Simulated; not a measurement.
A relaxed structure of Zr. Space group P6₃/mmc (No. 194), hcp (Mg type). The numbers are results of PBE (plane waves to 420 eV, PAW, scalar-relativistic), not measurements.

```xyz
2
Lattice="3.2316 0.0000 0.0000 -1.6158 2.7987 0.0000 0.0000 0.0000 5.1736" Properties=species:S:1:pos:R:3 pbc="T T T"
Zr     1.6158     0.9329     3.8802
Zr     0.0000     1.8658     1.2934
```

```yaml
volume_per_atom: 23.40 Å³
density: 6.47 g/cm³
band_gap: no gap (metallic)
Density of states at the Fermi level: about 0.97 states/eV/atom (0.05 eV Fermi–Dirac broadening, 17×17×9 k-mesh)
shortest_distances: Zr–Zr 3.19 Å
k-mesh: 17×17×9
```

No spin polarisation in the result.

The run could not lose the symmetry of its start.

It was reached from a disturbed copy of a I4/mmm (No. 139) cell (AFLOW prototype A_tI2_139_a (A_a)), against which it lies -0.06 eV/atom.
